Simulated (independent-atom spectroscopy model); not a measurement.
**Electron-excited X-ray lines of La₂TiCrO₆**

Material: La₂TiCrO₆, density 6.237 g/cm³ (from a DFT-relaxed cell). Simulated for a thin foil from relativistic binary-encounter-Bethe cross sections with tabulated yields, Coster-Kronig feeding and branching; no absorption or detector response. Only a fixed set of main lines is modelled (Kα, Kβ; from Sc Lℓ, Lη, Lα, Lβ1-4,6,15, Lγ1-3; from Gd Mα and Mβ, which are rough), and Siegbahn partners within 80 eV are merged at their weighted mean. Lines under 0.5 % are left out.

Input settings:

```yaml
task: "edx"
elements: ["La", "Ti", "Cr", "O"]
counts: [2, 1, 1, 6]
density: 6.237   # g/cm^3
beam_energy: 60.0   # keV
range_end: 20   # keV
```

Conditions: 60 keV beam, spectrum up to 20 keV.

```
energy (keV)  assignment  relative intensity
       0.395       Ti Lℓ                 3.0
       0.401       Ti Lη                 1.1
       0.452    Ti Lα1,2                 7.4
       0.458      Ti Lβ1                 2.7
       0.500       Cr Lℓ                 2.7
       0.510       Cr Lη                0.81
       0.525     O Kα1,2               100.0
       0.529    Ti Lβ3,4                 1.0
       0.572    Cr Lα1,2                17.1
       0.581      Cr Lβ1                 5.4
       0.652    Cr Lβ3,4                 1.2
       4.121       La Lℓ                 1.9
       4.509    Ti Kα1,2                27.5
       4.529       La Lη                0.58
       4.649    La Lα1,2                48.2
       4.932    Ti Kβ1,3                 3.6
       5.042      La Lβ1                21.1
       5.062      La Lβ4                 3.2
       5.143      La Lβ3                 4.9
       5.384   La Lβ2,15                 7.9
       5.412    Cr Kα1,2                26.7
       5.792      La Lγ1                 3.5
       5.947    Cr Kβ1,3                 3.4
       6.069    La Lγ2,3                 1.9
```
